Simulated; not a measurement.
BaSrTi2O6 in space group Fm-3m (No. 225; Sr on 4a, Ti on 8c, O on 24d, Ba on 4b) at seven volumes, the unnamed program at the PBE level (PAW), scaled uniformly. One row is withheld.

| V (Å³/atom) | P (GPa) | gap on the k-mesh (eV) |
|---|---|---|
| 11.470 | 19.37 | 2.00 |
| 11.848 | 11.83 | 1.93 |
| 12.226 | 5.43 | 1.87 |
| 12.604 | 0.00 | 1.81 |
| 12.983 | -4.61 | 1.75 |
| 13.361 | -8.52 | 1.69 |
| 13.739 | ? | ? |

Question: Fit the shown pressures and predict the withheld one.

Answer: P = (3/2)B₀(x^(7/2) − x^(5/2))[1 + (3/4)(B′ − 4)(x − 1)] with x = (V₀/V)^(2/3). Least squares on the six rows gives V₀ = 12.604 Å³/atom, B₀ = 166 GPa, B′ = 4.45. At V = 13.739, x = 0.9441 and P = -11.82 GPa. The run itself gave -11.84 GPa.

Question: Do the same for the gap.

Answer: A parabola in y = ln(V/V₀) is nearly a straight line here, E_g ≈ 1.81 − 2.0y eV with a slight downward curvature; with unrounded coefficients it gives 1.63 eV at y = 0.0862. The run gave 1.63 eV.

The start of the workflow was typed in or built on a structure type; neither database checked (COD, Materials Project) lists it. Its standing as an ambient phase is unchecked. Symmetry was held in the PBE relaxation; whether a distortion lowers the energy is not shown. The workflow began spin-polarised and lost its moments. Spin–orbit coupling is left out wherever it is not named.

Potentials: the later of the program's two PAW sets.
